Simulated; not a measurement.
Relaxed-ion elastic tensor of ZrFe2 (cubic Laves (MgCu2 type), space group No. 227) in GPa (Voigt order), plane-wave PAW PBE; density 7.76 g/cm³, 14.47 Å³ per atom.

```
     1    2    3     4     5     6
-  ---  ---  ---  ----  ----  ----
1  222  112  112   0.0   0.0   0.0
2  112  222  112   0.0   0.0   0.0
3  112  112  222   0.0   0.0   0.0
4  0.0  0.0  0.0  82.5   0.0   0.0
5  0.0  0.0  0.0   0.0  82.5   0.0
6  0.0  0.0  0.0   0.0   0.0  82.5
```

Is the crystal mechanically stable?

Yes: the smallest eigenvalue of C is 82.5 GPa.

Work out the Voigt, Reuss and Hill averages.

K_V = 149, K_R = 149, K_H = 149; G_V = 71.7, G_R = 69.0, G_H = 70.4 GPa.

Give Young's modulus, Poisson's ratio, Pugh's ratio and the universal anisotropy index.

E = 9KG/(3K + G) = 182 GPa; ν = 0.30; K/G = 2.11 (ductile by the Pugh limit of 1.75); A_U = 5G_V/G_R + K_V/K_R − 6 = 0.19.

Estimate the sound speeds and the Debye temperature.

v_l = √((K + 4G/3)/ρ) = 5590 m/s, v_t = √(G/ρ) = 3010 m/s, mean 3360 m/s; Θ = (h/k)(3n/4πV)^(1/3) v_m = 411 K.

Space group Fd-3m (cubic Laves (MgCu2 type)). The workflow started from a Materials Project entry (that database holds measured and hypothetical structures alike); the Crystallography Open Database files this formula in space group No. 227, but the cells were not matched. Whether it is the stable phase at ambient conditions was not checked. Symmetry was held in the PBE relaxation, as lowered by the spin order; its stability against distortions is not shown here. The final state is ferrimagnetic, chosen from 5 collinear starts compared on coarse meshes (ties went to the first, and starts can fall back to one state), not a proven ground state. As this level gives no gap, shear constants depend on the k-mesh and smearing (Fermi–Dirac, 0.1 eV here).

Potentials: the later of the program's two PAW sets.
